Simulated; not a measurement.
YN (rock salt, space group No. 225) at seven volumes, HSE06 (plane waves, PAW), scaled uniformly. One row is withheld.

| V (Å³/atom) | P (GPa) |
|---|---|
| 13.235 | 19.79 |
| 13.672 | 12.14 |
| 14.108 | ? |
| 14.544 | 0.00 |
| 14.981 | -4.79 |
| 15.417 | -8.88 |
| 15.853 | -12.39 |

Fit the shown pressures and predict the withheld one.

P = (3/2)B₀(x^(7/2) − x^(5/2))[1 + (3/4)(B′ − 4)(x − 1)] with x = (V₀/V)^(2/3). Least squares on the six rows gives V₀ = 14.545 Å³/atom, B₀ = 172 GPa, B′ = 4.18. At V = 14.108, x = 1.0205 and P = 5.59 GPa. The run itself gave 5.60 GPa.

Space group Fm-3m (rock salt). The cell was relaxed with HSE06 under the symmetry of its start. The run is not spin-polarised.

Potentials: the later of the program's two PAW sets.
